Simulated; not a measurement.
Input file for the program:

Input:
```yaml
crystal:
  lattice:
    - [0.0, 2.7393077362, 2.7393077362]
    - [2.7393077362, 0.0, 2.7393077362]
    - [2.7393077362, 2.7393077362, 0.0]
  atoms:
    - { symbol: P, position: [0.75, 0.75, 0.75] }
    - { symbol: Al, position: [0.0, 0.0, 0.0] }
kpoints:
  mp_grid: { grid: [9, 9, 9] }
hamiltonian:
  xc: r2scan
  pseudopotentials: { kind: paw }
scf:
  occupations: { method: fixed }
checkpoint: { read: static.run }
output: { write_density: true, elf: true, volumetric_format: npy }
```

Output (shortened):

```
Pseudopotential: P, paw, valence charge 5
Pseudopotential: Al, paw, valence charge 3
Functional definition: r2SCAN
Crystal: 2 atoms, lattice volume = 41.110 Å³
Basis set: ecut = 500 eV, 1037 PW (Γ), exchange–correlation on 120×120×120 points (64 copies of the dense FFT grid, shifted against one another)
Bands: 8, of which v1, the nominal top of the filled ones, is band 4 counted from 1 (3 counted from 0)
Symmetry: 24 space group operations
Space group: F-43m (ITA 216), of the structure as read, at distance tolerance 3.5e-5 Å
k-points: 35 of 729 (time reversal used)
Stability of the state it starts from, as read at its close in the unpolarized treatment …
iter 1 solved again at ethr=1.75e-7 eV; its pass at ethr=3.10e-3 eV (dr2=1.40e-5 eV) is discarded
SCF iter   1: F=—  HF=-1301.066666 eV  |F-HF|=—  |Δ(HF+E_count)|=         —  Δρ=8.08e-7  dr2=1.12e-10  dr2_τ=7.14e-12  ethr=1.75e-7  ⟨swp⟩=3.1  Hψ=2960  notcnv=0  defer=69
preconditioner: auto → none
SCF iter   2: F=-1301.066666 eV  HF=-1301.066666 eV  |F-HF|=1.73e-11  |Δ(HF+E_count)|=   2.89e-8  Δρ=3.96e-7  dr2=4.65e-11  dr2_τ=4.56e-12  ethr=1.40e-12  ⟨swp⟩=9.3  Hψ=2063  notcnv=0
SCF 1 converged in 2 iterations: F = -1301.066666 eV  dr2 = 4.65e-11
SCF converged after 2 iterations
Free energy (F): -1301.066666 eV
Harris-Foulkes:  -1301.066666 eV  (|F-HF|=1.73e-11)
Internal energy: -1301.066666 eV  (E = F + TS)
E sigma→0 (E₀):  -1301.066666 eV
Fermi energy:    4.786937 eV
--- Per-component energies (eV) ---
  E_band       = 1.701824
  E_kinetic    = 93.919307
  E_local      = -82.321077  (includes V_loc(G=0)·N_el)
  E_nonlocal   = 43.310258
  E_hartree    = 25.363991
  E_xc         = -95.642856
  E_vxc        = -96.652669  (∫ρ·V_xc dr)
  E_paw        = -1049.069442  (= ΣΔE_a)
  E_vpaw       = -11.358168  (= ΣTr[D̂ρ^β])
  E_aug_tail   =  0.000000  (compensation charges beyond the density's cutoff)
  E_vtau       = 4.076193  (kinetic-family band-sum trace: ∫τ·v_τ [+ j·A + Jᵃ·Aᵃ] dr)
  E_ewald      = -236.475897
  E_core_change = -0.150950  (= ΣΔE_core)
  E_smearing   =  0.000000  (= −TS)
  E_closure    = 0.000000  (closes the sum)
  Σ components = -1301.066666   (vs F -1301.066666, Δ=0.00e0)
  [band-id]    e_kinetic+e_local+e_nonlocal+2·e_hartree+e_vxc+e_vpaw+e_augmentation_tail+e_vtau = 1.701826   (vs E_band 1.701824, Δ=2.56e-6)
--- Band table (eV; the first three rows and the last of 35) ---
  k-point 0: bands = ["-7.1480", "4.7869", "4.7869", "4.7869", "8.6947", "9.7338", "9.7338", "9.7338"]
  k-point 1: bands = ["-7.0071", "3.7845", "4.6645", "4.6645", "9.0303", "9.9750", "9.9750", "10.1860"]
  k-point 2: bands = ["-6.6047", "2.0168", "4.4002", "4.4002", "8.6969", "10.3243", "10.3243", "11.8782"]
  k-point 34: bands = ["-4.7715", "-0.1912", "1.5067", "2.2093", "9.3305", "10.7120", "11.1780", "12.8251"]
```

Cost: roughly 3.0 core-seconds on shared cores.

Symmetry was held in the r²SCAN relaxation; phonons on a q-mesh show no instability.

Potentials: the later of the program's two PAW sets.

The program is a plane-wave DFT code.
